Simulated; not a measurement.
A starting guess for TaSi₂:

```
CELL_PARAMETERS angstrom
     -1.63324     1.63324     3.99742
      1.63324    -1.63324     3.99742
      1.63324     1.63324    -3.99742
ATOMIC_POSITIONS crystal
  Ta 0.00000 0.00000 0.00000
  Si 0.33530 0.33530 0.00000
  Si 0.66470 0.66470 0.00000
```

Q: What pressure and largest force component does r²SCAN (plane waves, PAW) find here?

A: 5.0 GPa and 0.34 eV/Å.

Q: Cell and atoms are relaxed under the start's symmetry. What changes?

A: The volume grows by 1.9 % and the energy changes by -10 meV/atom; space group I4/mmm. Structure at the end of this first relaxation, on a coarse k-mesh:
```
CELL_PARAMETERS angstrom
     -1.63195     1.63195     4.08125
      1.63195    -1.63195     4.08125
      1.63195     1.63195    -4.08125
ATOMIC_POSITIONS crystal
  Ta 0.00000 0.00000 0.00000
  Si 0.33145 0.33145 0.00000
  Si 0.66855 0.66855 0.00000
```

The cell is a constructed one: a structure type filled with these elements; neither database checked (COD, Materials Project) lists it. COD files the formula under space group No. 180, 181, so this cell is another polymorph or a model. Its standing as an ambient phase is unchecked. The r²SCAN relaxation kept the symmetry of its start; its stability against distortions is not shown here. No spin polarisation was allowed. Scalar-relativistic: spin–orbit coupling is off unless named, which matters more the heavier the elements.

Potentials: the later of the program's two PAW sets.
